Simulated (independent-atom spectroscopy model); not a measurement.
# Angle-resolved photoemission from 7.9 nm AlN on MgO

Model calculation of the angle-resolved photoelectron peak ratio of a uniform film on a substrate, with effective attenuation lengths from TPP-2M inelastic mean free paths (nominal band gaps) corrected for elastic scattering by the single-scattering albedo, Dirac-Hartree-Slater cross sections, magic-angle geometry in the dipole approximation. Angles are from the surface normal. Film AlN (2.97 g/cm³) on MgO (3.58 g/cm³), photon energy 1253.6 eV, peaks N 1s (film) and O 1s (substrate).

Attenuation lengths: 1.89 nm for the film peak in the film, 1.64 nm for the substrate peak in the film and 1.59 nm in the substrate.

The ratio is R = R∞·[1 − exp(−d/(L_f cos θ))]/exp(−d/(L_s cos θ)), with L_f and L_s the first two lengths and R∞ = 0.6061 the ratio of the bulk signals, which holds the third.

```
emission angle (°)  film/substrate ratio
                 0                  72.9
                10                  78.6
                20                  99.6
                30                   154
```
